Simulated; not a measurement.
Polymorphs of In$_{2}$O$_{3}$, each relaxed with the unnamed program at the PBEsol level (PAW):

A: bixbyite (Ia-3), a = 10.1618 Å, b = 10.1618 Å, c = 10.1618 Å, α = 90.00°, β = 90.00°, γ = 90.00°

B: corundum (R-3c)
a = b = 5.512 Å, c = 14.537 Å, α = β = 90.00°, γ = 120.00°

| atom | site | symmetry | x | y | z |
|---|---|---|---|---|---|
| In | 12c | 3. | 0.0000 | 0.0000 | 0.1425 |
| O | 18e | .2 | 0.2959 | 0.2959 | 0.7500 |

Order them by energy per atom at 0 K (lowest first) at the level PBEsol.

A (+0 meV/atom), B (+25 meV/atom)

Give each one's gap.

A 1.04 eV; B 1.11 eV.

Not the usual ambient phase: B. All cells were relaxed under the symmetry of their starts (and spin orders); stability against distortions was not tested throughout. Scalar-relativistic: spin–orbit coupling is off unless named, which matters more the heavier the elements.

Energies hold the estimated change up to a 700 eV cutoff; steps of a few meV lie near the error of the meshes.

Potentials: the later of the program's two PAW sets.
